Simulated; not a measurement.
**CmTe2 (fluorite structure)**

The computed numbers are results of PBE+U (U_eff = 4 eV on Cm 5f), scalar-relativistic (collinear spin) in a plane-wave PAW code at 420 eV, 8×8×4 k-mesh, Gaussian smearing of 0.05 eV. The datasets are the program's generated set soft_2.

```
CELL_PARAMETERS angstrom
0.00000 3.75909 3.75909
3.75909 0.00000 3.75909
7.51818 7.51818 0.00000
ATOMIC_POSITIONS crystal
Cm 0.00000 0.00000 0.00000
Te 0.25000 0.25000 0.12500
Te 0.75000 0.75000 0.37500
Cm 0.00000 0.00000 0.50000
Te 0.25000 0.25000 0.62500
Te 0.75000 0.75000 0.87500
```

This is a trial structure made by placing the elements on a prototype's sites, so it needn't be the stable form.

Magnetic state: antiferromagnetic, site spin moments Cm 6.95, -6.95; Te -0.06, 0.06 μB.

The run above is the reference. The same cell was run again with other input settings; several of them aren't fit for production, so the rows show the settings' effect and aren't properties of the material.

| keys changed | outcome | ΔE (meV/atom) | P (GPa) | gap on the mesh (eV) | cell moment (μB) | largest force component (eV/Å) | SCF iterations | rough core-seconds | new warnings |
| --- | --- | --- | --- | --- | --- | --- | --- | --- | --- |
| none (reference) | converged | 0.0 | 0.0 | metal | 0.00 | 0.005 | – | – | – |
| scf.n_extra_bands: 32 | converged | 0.0 | 0.0 | metal | 0.00 | 0.005 | 9 | 70 | given moment on shells |
| accuracy: "high" | converged | 0.0 | 0.0 | metal | 0.00 | 0.005 | 13 | 120 | given moment on shells |

ΔE is the energy with the smearing extrapolated to zero. It is left out where the change alters the Hamiltonian or the spin treatment. The varied runs start from atomic densities (corrected by the program's trained start where that serves), with the default search for lower states unless a row changes it, while the reference went on from a saved state, so a magnet may end in another state whatever the setting.

What happens with these changes: scf.occupations.width: 0.05 → null; scf.occupations.method: "gaussian" → "tetrahedron"; scf.mixing.algorithm: "msr1"; scf.mixing.beta: 0.1?

outcome converged, ΔE (meV/atom) 1.1, P (GPa) 0.0, gap on the mesh (eV) metal, cell moment (μB) 0.00, largest force component (eV/Å) 0.004, SCF iterations 17, rough core-seconds 70, new warnings band table not solved further; tetrahedron derivatives may miss energy slope.

4 further runs (cut off, refused for memory, with changed atoms or starts, or in doubt) are left out.

Of the reference: Spin–orbit coupling, which matters for such heavy elements, is left out. The run wasn't fully tested for a lower electronic state. The program found that the saved state from which it went on wasn't the lowest. Site moments are of spin, integrated over atomic spheres.

Hardware used for the timed runs behind this: 2 threads of Arm Neoverse V1. The hosts were shared, and the program was a development build.
